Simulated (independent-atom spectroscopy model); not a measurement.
**X-ray reflectivity of TaN / SrTiO₃ / V / Si**

Calculated: specular X-ray reflectivity by Parratt recursion with Névot-Croce roughness and Henke factors; no beam divergence or background; θ is the grazing angle of incidence, not 2θ. Photon energy 8047.8 eV; layers from the top.

```csv
layer,density (g/cm³),thickness (nm),roughness of its top (nm)
TaN,13.77,18.7,0.22
SrTiO₃,5.04,29.6,0.21
V,6.1,2.76,0.5
Si,2.33,substrate,0.54
```

| θ (°) | log₁₀ R |
| --- | --- |
| 0.07 | -0.01 |
| 0.09 | -0.01 |
| 0.11 | -0.02 |
| 0.13 | -0.02 |
| 0.15 | -0.02 |
| 0.17 | -0.02 |
| 0.19 | -0.03 |
| 0.21 | -0.03 |
| 0.23 | -0.04 |
| 0.25 | -0.04 |
| 0.27 | -0.04 |
| 0.29 | -0.05 |
| 0.31 | -0.06 |
| 0.33 | -0.06 |
| 0.35 | -0.07 |
| 0.37 | -0.08 |
| 0.39 | -0.10 |
| 0.41 | -0.11 |
| 0.43 | -0.14 |
| 0.45 | -0.19 |
| 0.47 | -0.28 |
| 0.49 | -0.44 |
| 0.51 | -0.83 |
| 0.53 | -1.14 |
| 0.55 | -0.97 |
| 0.57 | -0.99 |
| 0.59 | -0.98 |
| 0.61 | -1.03 |
| 0.63 | -1.36 |
| 0.65 | -1.95 |
| 0.67 | -1.83 |
| 0.69 | -1.78 |
| 0.71 | -1.78 |
| 0.73 | -1.53 |
| 0.75 | -1.42 |
| 0.77 | -1.56 |
| 0.79 | -1.89 |
| 0.81 | -2.06 |
| 0.83 | -2.13 |
| 0.85 | -2.60 |

The reflectivity stays below one half from 0.49° on. Away from its ends the grid shows 2 minima deeper than 0.02 in log₁₀ R, and log₁₀ R is -2.6 at 0.85°.
